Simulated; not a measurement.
CuCl (zinc blende, F-43m) at seven volumes, HSE06 (plane waves, PAW), scaled uniformly. One row is withheld.

```tsv
V (Å³/atom)	P (GPa)	gap on the k-mesh (eV)
18.396	5.50	2.47
19.002	?	?
19.609	1.51	2.38
20.215	-0.01	2.35
20.821	-1.26	2.32
21.428	-2.31	2.29
22.034	-3.18	2.27
```

**Question.** Fit the shown pressures and predict the withheld one.

**Answer.** P = (3/2)B₀(x^(7/2) − x^(5/2))[1 + (3/4)(B′ − 4)(x − 1)] with x = (V₀/V)^(2/3). Least squares on the six rows gives V₀ = 20.213 Å³/atom, B₀ = 45.9 GPa, B′ = 5.09. At V = 19.002, x = 1.0420 and P = 3.32 GPa. The run itself gave 3.32 GPa.

**Question.** Do the same for the gap.

**Answer.** A parabola in y = ln(V/V₀) gives E_g = 2.35 + (-1.1)y + (2)y² eV; at y = -0.0618 that is 2.42 eV. The run gave 2.42 eV.

The HSE06 relaxation kept the symmetry of its start. No spin polarisation was allowed.

Potentials: the later of the program's two PAW sets.
